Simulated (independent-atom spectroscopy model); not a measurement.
La₇Ir₃: microprobe k-ratios

Material: La₇Ir₃, density 8.669 g/cm³ (from a DFT-relaxed cell). k-ratios are calculated against notional pure-element standards by Monte Carlo with 8000 tracks; absorption is included, secondary fluorescence is not, and H to Be give no line.

Beam 10 keV at normal incidence, take-off angle 40°.

| line | mass share (%) | k-ratio | k / mass fraction | escaping fraction | mean depth (nm) |
| --- | --- | --- | --- | --- | --- |
| La Lα | 62.8 | 0.629 | 1.00 | 0.95 | 78 |
| Ir Mα | 37.2 | 0.313 | 0.84 | 0.77 | 110 |

Run: 0.37 s of CPU time on 1 thread of Intel(R) Xeon(R) Processor @ 2.60GHz (shared host), peak memory 0.87 GiB. The time includes the standards where they had not yet been cached.
